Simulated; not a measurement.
**Absorbers for cryogenic calorimeters**

Screening note. A cold calorimeter or bolometer resolves small energies when its absorber holds little heat, and in an insulator that falls as (T/Θ)³.

sapphire serves as the reference. A cube of 5 mm edge at 2 K; all rows have a gap at this level.

Data:

Computed with a plane-wave PAW program. Debye temperature: PBEsol, elastic tensor, Hill average; volume per atom, density: PBEsol, relaxed cell.

Working rules: C per volume = 1944 J/(K·mol)(T/Θ)³/(0.6022 V) = 3228 (T/Θ)³/V; thermodynamic noise = √(k_B T² C_total); relative noise = noise/noise_ref.

| crystal | Debye temperature (K) | V (Å³/atom) | density (g/cm³) | C (J/K per cm³) | noise (eV) | noise (relative) |
|---|---|---|---|---|---|---|
| sapphire (α-Al2O3), reference | 1000 | 8.56 | 3.95 | 3.017e-6 | 28490 | 1.00 |
| LiC (Immm, oI8) | 680 | 11.38 | 1.38 | 7.217e-6 | 44060 | 1.55 |
| K2Se (anti-fluorite) | 192 | 36.74 | 2.37 | 9.931e-5 | 163400 | 5.7 |
| K2Te (anti-fluorite) | 155 | 44.16 | 2.58 | 1.570e-4 | 205500 | 7.2 |

Runs started from generated or typed cells of the structure named: sapphire. Whether these are the forms stable at ambient conditions was not checked: LiC (Immm, oI8); K2Se (anti-fluorite); K2Te (anti-fluorite). Spin–orbit coupling is left out unless named.

Worked example:

The steps for K2Te (anti-fluorite):

- C = 3228 × (2/155)³/44.16 = 1.570e-4 J/K per cm³
- noise: 2 × √(1.3806×10⁻²³ × 1.570e-4 × 0.125)/1.602×10⁻¹⁹ = 205500 eV
- relative noise: 205500/28490 = 7.2

Arithmetic for sapphire:

C = 3228 × (2/1000)³/8.56 = 3.017e-6 J/K per cm³; noise: 2 × √(1.3806×10⁻²³ × 3.017e-6 × 0.125)/1.602×10⁻¹⁹ = 28490 eV.

Result:

By relative noise (lowest first): sapphire (1.00 ± 0.060), LiC (Immm, oI8) (1.55 ± 0.093), K2Se (anti-fluorite) (5.7 ± 0.35), K2Te (anti-fluorite) (7.2 ± 0.43). The ± follows from allowances picked for this note (Debye temperature 4 %, volume per atom 1 %), carried to first order and added in quadrature, each row's own inputs moving alone; ≈ joins neighbours closer than their two ± added in quadrature. 0 of the 3 others clearly beat the reference on this figure.

Pareto front for low relative noise and high density: sapphire (1.00, 3.95). The reference is on the front.

Caveats:

Θ comes from averaged elastic constants. Free carriers, two-level defects, nuclear spins and metal films add heat capacity that the Debye law lacks. Where several phases of a formula are at hand, those over 0.1 eV/atom above the lowest were not drawn (by r²SCAN where it compared them, else by the largest value; a layered or molecular lowest phase counts only with a dispersion term); other phases could lie lower still. Each row is the phase named, which need not be the stable one under ambient conditions. The rows are a sample and no shortlist: familiar crystals first, some related and some not, whatever their agreement with measurement; tables with many equal figures were not kept. Limits of the draw: gap over 1 eV but for Si, Ge and GaAs, no magnets; for moduli and speeds, an anisotropy index under 2.5, no layered crystals; no unfamiliar magnets, and cubic perovskites only if shown or known to be stable. As a rule kept out of such tables: 4f compounds, open-shell compounds run without a Hubbard term, cells found unstable in the tests at hand, cells close to a higher symmetry, and runs set to a pressure or over 12 % in volume from the crystal's fullest run.
